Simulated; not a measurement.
Rb₂NaScF₆ in space group Fm-3m (No. 225; Rb on 8c, Na on 4b, Sc on 4a, F on 24e) at seven volumes, r²SCAN in a plane-wave PAW code, atoms relaxed at each in a fixed cubic cell. One row is withheld.

```json
[
 {"V (Å³/atom)": "14.322", "P (GPa)": "5.59", "gap on the k-mesh (eV)": "8.02"},
 {"V (Å³/atom)": "14.794", "P (GPa)": "3.34", "gap on the k-mesh (eV)": "7.94"},
 {"V (Å³/atom)": "15.267", "P (GPa)": "1.51", "gap on the k-mesh (eV)": "7.88"},
 {"V (Å³/atom)": "15.739", "P (GPa)": "0.01", "gap on the k-mesh (eV)": "7.82"},
 {"V (Å³/atom)": "16.211", "P (GPa)": "-1.23", "gap on the k-mesh (eV)": "7.77"},
 {"V (Å³/atom)": "16.683", "P (GPa)": "?", "gap on the k-mesh (eV)": "?"},
 {"V (Å³/atom)": "17.155", "P (GPa)": "-3.04", "gap on the k-mesh (eV)": "7.60"}
]
```

Question: Fit the shown pressures and predict the withheld one.

Answer: P = (3/2)B₀(x^(7/2) − x^(5/2))[1 + (3/4)(B′ − 4)(x − 1)] with x = (V₀/V)^(2/3). Least squares on the six rows gives V₀ = 15.741 Å³/atom, B₀ = 45.2 GPa, B′ = 5.71. At V = 16.683, x = 0.9620 and P = -2.22 GPa. The run itself gave -2.23 GPa.

Question: Do the same for the gap.

Answer: A parabola in y = ln(V/V₀) gives E_g = 7.82 + (-2.3)y + (-3)y² eV; at y = 0.0581 that is 7.68 eV. The run gave 7.73 eV, so one smooth curve does not hold; the edges may move to other bands or points.

The first step of the workflow began from a Materials Project structure, measured or hypothetical; the Crystallography Open Database copy checked does not list it. Its standing as an ambient phase is unchecked. The r²SCAN relaxation kept the symmetry of its start; whether a distortion lowers the energy is not shown. No spin polarisation was allowed. Spin–orbit coupling is left out wherever it is not named.

Potentials: the later of the program's two PAW sets.
